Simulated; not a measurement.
An unnamed-code run. Input:

Unnamed-code input:
```yaml
crystal:
  lattice:
    - [2.7000001774, 0.0, 0.0]
    - [-1.3500000887, 2.3382687439, 0.0]
    - [0.0, 0.0, 4.2768]
  atoms:
    - { symbol: Ru, position: [0.3333333333, 0.6666666667, 0.75] }
    - { symbol: Ru, position: [0.6666666667, 0.3333333333, 0.25] }
kpoints:
  mp_grid: { grid: [14, 14, 8] }
basis: { xc_grid: 2 }
hamiltonian:
  xc: pbesol
  pseudopotentials: { paw: { folder: ./paw }, kind: paw }
scf:
  occupations: { method: gaussian, width: 0.1 }
relax:
  f_tol: 0.02
  max_steps: 150
  cell: {}
output: { eigenvalues: true }
```

Output (shortened):

```
Relaxation: its limit of steps is 150 (relax.max_steps)
Pseudopotentials: kind: paw
Pseudopotential: Ru, paw, valence charge 16
Functional definition: PBEsol
Crystal: 2 atoms, lattice volume = 27.001 Å³
Basis set: ecut = 420 eV, 537 PW (Γ), exchange–correlation on 40×40×60 points (8 copies of the dense FFT grid, shifted against one another)
Bands: 20, of which v1, the nominal top of the filled ones, is band 16 counted from 1 (15 counted from 0)
Symmetry: 24 space group operations
Space group: P63/mmc (ITA 194), of the structure as read, at distance tolerance 3.0e-5 Å
k-points: 120 of 1568
PAW frozen core: Ru, regenerated for the run's functional, and the local potential with it
Initial density: superposition of atomic densities (chi_scale 0.1, normalization cell)
Initial wavefunctions: pseudopotential atomic-orbital guess
Eigensolver: davidson
Functional: x = pbesol(κ = 0.804, μ = 0.12345679012345678), c = pbesol(β = 0.046)
all-band conjugate gradients solve this SCF's bands
SCF 1 converged in 6 iterations: F = -11633.089055 eV  dr2 = 4.76e-8
relax step   1: F+E_penalty+E_count = -11633.08905508 eV  Δ(F+E_penalty+E_count) = +0.000e0 eV  max|allowed force component| = 1.850e-17 eV/Å  Δτ_max = 0.0000 Å  P = -4.443 GPa  Ω = 27.001 Å³  (6 SCF iters, dr2 threshold 1.00e-7 eV, accepted)
density extrapolation: transplant  |δρ|_rms = 6.836e-2 e/Å³  SAD shift = 4.340e-2 e/Å³
Crystal: 2 atoms, lattice volume = 26.277 Å³
Initial density: handed on by an earlier stage of this run
Initial wavefunctions: those handed on with the density
SCF 2 converged in 6 iterations: F = -11633.089495 eV  dr2 = 8.65e-12
relax step   2: F+E_penalty+E_count = -11633.08949461 eV  Δ(F+E_penalty+E_count) = -4.395e-4 eV  max|allowed force component| = 2.082e-17 eV/Å  Δτ_max = 0.0000 Å  P = +5.159 GPa  Ω = 26.277 Å³  energy of the carried Pulay correction = +1.121e-3 eV  (6 SCF …
density extrapolation: transplant  |δρ|_rms = 6.966e-2 e/Å³  SAD shift = 2.408e-2 e/Å³
Crystal: 2 atoms, lattice volume = 26.678 Å³
SCF 3 converged in 6 iterations: F = -11633.094969 eV  dr2 = 2.41e-12
relax step   3: F+E_penalty+E_count = -11633.09496885 eV  Δ(F+E_penalty+E_count) = -5.914e-3 eV  max|allowed force component| = 3.701e-17 eV/Å  Δτ_max = 0.0000 Å  P = -0.337 GPa  Ω = 26.678 Å³  energy of the carried Pulay correction = +4.947e-4 eV  (6 SCF iters, accepted)
density extrapolation: transplant  |δρ|_rms = 6.895e-2 e/Å³  SAD shift = 1.698e-3 e/Å³
Crystal: 2 atoms, lattice volume = 26.652 Å³
SCF 4 converged in 6 iterations: F = -11633.095044 eV  dr2 = 1.07e-14
relax step   4: F+E_penalty+E_count = -11633.09504406 eV  Δ(F+E_penalty+E_count) = -7.521e-5 eV  max|allowed force component| = 5.435e-17 eV/Å  Δτ_max = 0.0000 Å  P = +0.011 GPa  Ω = 26.652 Å³  energy of the carried Pulay correction = +5.343e-4 eV  (6 SCF …
Crystal: 2 atoms, lattice volume = 26.652 Å³
Basis set: ecut = 420 eV, 537 PW (Γ), exchange–correlation on 36×36×60 points (8 copies of the dense FFT grid, shifted against one another)
Initial wavefunctions: pseudopotential atomic-orbital guess (no wavefunctions were taken with the density)
SCF 5 converged in 8 iterations: F = -11633.094501 eV  dr2 = 1.10e-18
relax step   5: F+E_penalty+E_count = -11633.09450145 eV  Δ(F+E_penalty+E_count) = +5.426e-4 eV  max|allowed force component| = 5.667e-17 eV/Å  Δτ_max = 0.0000 Å  P = -0.005 GPa  Ω = 26.652 Å³  stress off target by 4.97e-3 GPa  SCF on the basis re-selected at …
SCF converged after 8 iterations
Stability not checked: this state was not tested for a lower state beside it, because too few of the mixer's solves of this state at the end of the SCF gave a …
Free energy (F): -11633.094501 eV
Harris-Foulkes:  -11633.094501 eV  (|F-HF|=3.64e-12)
Internal energy: -11633.083827 eV  (E = F + TS)
E sigma→0 (E₀):  -11633.089164 eV
Entropy (-TS):   -0.010675 eV (-5.337 meV/atom)
Fermi energy:    23.706814 eV
--- Per-component energies (eV) ---
  E_band       = -101.099962
  E_kinetic    = 921.574385
  E_local      = -2501.723089  (includes V_loc(G=0)·N_el)
  E_nonlocal   = 828.447730
  E_hartree    = 826.943455
  E_xc         = -338.981053
  E_vxc        = -430.088655  (∫ρ·V_xc dr)
  E_paw        = -6879.961151  (= ΣΔE_a)
  E_vpaw       = -573.198419  (= ΣTr[D̂ρ^β])
  E_aug_tail   = 0.001175  (compensation charges beyond the density's cutoff)
  E_ewald      = -4489.891873
  E_core_change = 0.506593  (= ΣΔE_core)
  E_smearing   = -0.010675  (= −TS)
  E_closure    =  0.000000  (closes the sum)
  Σ components = -11633.094501   (vs F -11633.094501, Δ=0.00e0)
--- Forces (eV/Å), atoms counted from 1 ---
  atom   1  Ru     0.00000000     0.00000000     0.00000000
  atom   2  Ru     0.00000000     0.00000000     0.00000000
  max |Σ_I F_I| component: 1.39e-17 eV/Å
--- Stress (GPa, compression-positive) ---
       -0.004969       0.000000       0.000000
        0.000000      -0.004969       0.000000
        0.000000       0.000000      -0.004545
  P = ⅓ Tr σ = -0.0048 GPa (-0.048 kbar)
  The stress holds the Pulay correction. Without it, at fixed plane waves, as pw.x and ABINIT print it: P = -0.2596 GPa
  The stress includes an estimate of the error left by incomplete SCF convergence (largest component 0.0000 GPa).
--- Band table (eV; the first three rows and the last of 120) ---
  k-point 0: bands = ["-49.3916", "-49.1653", "-19.9403", "-18.9351", "-18.9351", "-18.7506", "-18.7506", "-18.7058", "15.5465", "17.3223", "21.0288", "21.0288", "21.2439", "21.7447", "21.7447", "22.2567", "22.2567", "24.9422", "24.9422", "25.0041"]
  k-point 1: bands = ["-49.3832", "-49.1740", "-19.8954", "-18.9281", "-18.9281", "-18.7576", "-18.7576", "-18.7552", "15.7256", "17.3834", "20.9224", "20.9224", "21.1531", "21.6363", "21.6363", "22.5069", "22.5069", "24.4259", "24.9542", "24.9542"]
  k-point 2: bands = ["-49.3590", "-49.1990", "-19.7669", "-18.9083", "-18.9083", "-18.8947", "-18.7778", "-18.7778", "16.2286", "17.5356", "20.7768", "20.7768", "20.9297", "21.3743", "21.3743", "23.0612", "23.0612", "23.1349", "24.9185", "24.9185"]
  k-point 119: bands = ["-49.1511", "-49.1511", "-19.6884", "-19.6884", "-19.3720", "-19.3720", "-18.9161", "-18.9161", "18.7391", "18.7391", "19.5633", "19.5633", "20.9086", "20.9086", "22.5452", "22.5452", "25.0155", "25.0155", "31.8087", "31.8087"]
  band table: 20 of 20 bands, residual norms ≤ 1.0e-3 eV
--- Relaxed structure (4 steps of the walk, 3 accepted, 1 SCFs on fresh bases) ---
  F+E_penalty+E_count = -11633.09450145 eV   max|allowed force component| = 5.667e-17 eV/Å   (the final SCF, on the basis selected at the relaxed cell)
to start a new deck from the relaxed geometry:
  cell:  # Å, volume = 26.6522 Å³
    - [2.692156741267672, 0.0, 0.0]
    - [-1.346078370633836, 2.331476128907334, 0.0]
    - [0.0, 0.0, 4.246210296874892]
  atoms:
    - { symbol: Ru, position: [0.33333333333333337, 0.6666666666666667, 0.75] }
    - { symbol: Ru, position: [0.6666666666666667, 0.33333333333333337, 0.25] }
```

Cost: roughly 19 core-seconds on shared cores.

Space group P6_3/mmc (hcp (Mg type)). Symmetry was held in the PBEsol relaxation. The run is not spin-polarised. Spin–orbit coupling is left out wherever it is not named.

Potentials: the earlier of the program's two PAW sets. The files were generated under PBE; for other functionals the program regenerates the frozen cores, and for LDA and PBEsol the local potential too.

The unnamed code is a plane-wave DFT program.
